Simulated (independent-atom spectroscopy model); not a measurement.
Line intensities are computed for a thin foil, without absorption or detector efficiency. Only a fixed set of main lines is modelled (Kα, Kβ; from Sc Lℓ, Lη, Lα, Lβ1-4,6,15, Lγ1-3; from Gd Mα and Mβ, which are rough), and Siegbahn partners within 80 eV are merged at their weighted mean. Lines under 0.5 % are left out. Conditions: 200 keV beam, spectrum up to 40 keV.

**Question.** Which composition gives this spectrum?

```csv
energy (keV),relative intensity
0.277,18.8
0.395,9.0
0.401,3.2
0.452,22.1
0.458,8.2
0.529,3.0
0.957,2.4
0.984,1.0
1.098,46.4
1.125,21.1
1.193,2.6
4.509,100.0
4.932,13.0
9.243,42.8
10.263,6.0
```

In this model the signal per atom, relative to the largest, is 0.377 for the peak at 0.277, 1.00 for the peak at 4.509, 0.928 for the peak at 1.098.

A. Ti₂GaC
B. Ti₂Ga₂C
C. Ti₂Ga₂C₃
D. Ti₄GaC₃

**Answer.** A. Assignments: 0.277 C Kα1,2, 0.395 Ti Lℓ, 0.401 Ti Lη, 0.452 Ti Lα1,2, 0.458 Ti Lβ1, 0.529 Ti Lβ3,4, 0.957 Ga Lℓ, 0.984 Ga Lη, 1.098 Ga Lα1,2, 1.125 Ga Lβ1, 1.193 Ga Lβ3,4, 4.509 Ti Kα1,2, 4.932 Ti Kβ1,3, 9.243 Ga Kα1,2, 10.263 Ga Kβ1,3. Intensity over signal per atom gives C 18.8/0.377 ≈ 50, Ti 100.0/1.00 ≈ 100, Ga 46.4/0.928 ≈ 50, in the ratio 1 : 2 : 1.
